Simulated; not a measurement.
NiCl$_{2}$ (R-3m), relaxed with PBEsol (plane waves, PAW): a = b = 3.4178 Å, c = 18.4117 Å, α = β = 90.00°, γ = 120.00°.

| Item | Result |
|---|---|
| gap (eV) | 0.87 |
| ΔH_f (eV/atom) | -0.61 |
| spin order and moments (μB) | ferromagnetic; net 0.67 per atom; largest site about 1.4 |

### Question
The same phase is relaxed and computed with r²SCAN in the same code. What are the cell and these values now?

### Answer
a = b = 3.4693 Å, c = 18.0206 Å, α = β = 90.00°, γ = 120.00°.

- gap (eV) = 2.27
- ΔH_f (eV/atom) = -1.00
- spin order and moments (μB) = ferromagnetic; net 0.67 per atom; largest site about 1.5

Spin orders computed, not proven ground states: NiCl2, R-3m (Ni on 3a, Cl on 6c) with PBEsol ferromagnetic; NiCl2, R-3m (Ni on 3a, Cl on 6c) with r²SCAN ferromagnetic. Standing as an ambient phase not checked: NiCl2, R-3m (Ni on 3a, Cl on 6c). Weakly bound layers, chains or molecules computed without a dispersion correction, so cells and soft constants are ill determined: NiCl2, R-3m (Ni on 3a, Cl on 6c) with PBEsol; NiCl2, R-3m (Ni on 3a, Cl on 6c) with r²SCAN. All cells were relaxed under the symmetry of their starts (and spin orders); stability against distortions was not tested throughout.

Potentials: the later of the program's two PAW sets.

The program is a plane-wave DFT code.

Formation energies count from the lowest solids of the elements computed at the same level, not from gases.
